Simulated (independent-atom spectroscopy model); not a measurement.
## X-ray reflectivity of Pt / Nb₂O₅ / InP

Model calculation of the specular X-ray reflectivity by Parratt recursion with Névot-Croce roughness and Henke factors; no beam divergence or background; θ is the grazing angle of incidence, not 2θ. Photon energy 8047.8 eV; layers from the top.

| layer | density (g/cm³) | thickness (nm) | roughness of its top (nm) |
| --- | --- | --- | --- |
| Pt | 18.44 | 37.9 | 0.55 |
| Nb₂O₅ | 4.28 | 5.67 | 0.74 |
| InP | 4.81 | substrate | 0.35 |

| θ (°) | log₁₀ R |
| --- | --- |
| 0.07 | -0.01 |
| 0.09 | -0.01 |
| 0.11 | -0.02 |
| 0.13 | -0.02 |
| 0.15 | -0.03 |
| 0.17 | -0.03 |
| 0.19 | -0.03 |
| 0.21 | -0.04 |
| 0.23 | -0.04 |
| 0.25 | -0.05 |
| 0.27 | -0.05 |
| 0.29 | -0.06 |
| 0.31 | -0.06 |
| 0.33 | -0.07 |
| 0.35 | -0.07 |
| 0.37 | -0.08 |
| 0.39 | -0.09 |
| 0.41 | -0.10 |
| 0.43 | -0.11 |
| 0.45 | -0.13 |
| 0.47 | -0.15 |
| 0.49 | -0.18 |
| 0.51 | -0.23 |
| 0.53 | -0.31 |
| 0.55 | -0.45 |
| 0.57 | -0.62 |
| 0.59 | -0.80 |
| 0.61 | -0.88 |
| 0.63 | -1.05 |
| 0.65 | -1.20 |
| 0.67 | -1.17 |
| 0.69 | -1.29 |
| 0.71 | -1.54 |
| 0.73 | -1.52 |
| 0.75 | -1.46 |
| 0.77 | -1.60 |
| 0.79 | -1.88 |
| 0.81 | -1.85 |
| 0.83 | -1.73 |
| 0.85 | -1.80 |
| 0.87 | -2.07 |
| 0.89 | -2.23 |
| 0.91 | -2.05 |
| 0.93 | -1.98 |
| 0.95 | -2.13 |
| 0.97 | -2.43 |
| 0.99 | -2.48 |
| 1.01 | -2.28 |
| 1.03 | -2.23 |
| 1.05 | -2.40 |

The reflectivity stays below one half from 0.53° on. Away from its ends the grid shows 5 minima deeper than 0.02 in log₁₀ R, and log₁₀ R is -2.4 at 1.05°.
